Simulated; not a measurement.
# Formation energy of AlB2-type ThGe2

The computed numbers are results of PBEsol, scalar-relativistic (no spin polarisation) in a plane-wave PAW code at 420 eV, 8×8×8 k-mesh, Gaussian smearing of 0.05 eV. The datasets are the program's generated set soft_2.

This is a trial structure made by placing the elements on a prototype's sites, so it needn't be the stable form.

The structure is hexagonal, space group P6/mmm (No. 191). Conventional cell: a = 4.378 Å, b = 4.378 Å, c = 3.997 Å, α = 90.00°, β = 90.00°, γ = 120.00°. Th (site symmetry 6/mmm) has 12 Ge at 3.22 Å as nearest neighbours. Ge (site symmetry -6m2) is surrounded by 3 Ge at 2.53 Å. (Shells end 15 % past the nearest neighbour.)

The elements were computed in their standard states with the same datasets, cutoff and functional (metals past bismuth relaxed, though not below 94.5 % of their measured volumes, the rest of the way estimated from pressure and bulk modulus). Total energies depend on the potentials used, so only differences within one code and one set of settings carry meaning.

Energy of the relaxed cell (3 atoms, smearing extrapolated to zero): -21564.839 eV. Elements, in eV/atom: Th -13056.138, Ge -4253.497.

Question: What is the formation energy?

Answer: [-21564.839 − (1 × -13056.138 + 2 × -4253.497)] / 3 = -0.57 eV/atom, or -55 kJ per mole of atoms.

The value is for 0 K, without zero-point energy. A negative value shows stability against the elements alone, not against other compounds or structures.

No spin–orbit coupling, a notable omission for heavy elements.

Wall-clock times with 3 atoms in the input, where recorded: PBEsol fixed-volume relaxation (4 runs), 4.9 to 7 s each; PBEsol single point, 10 s. They ran on 4 threads of Arm Neoverse N1. Launch command: `dft run input.yaml --threads 4 --pin off --max-ram 4096MiB --backend cpu --events-out ev --progress --plain --runs-dir out`. Each time covers all that its run computed. The hosts were shared, so the times are rough. The program was a development build.
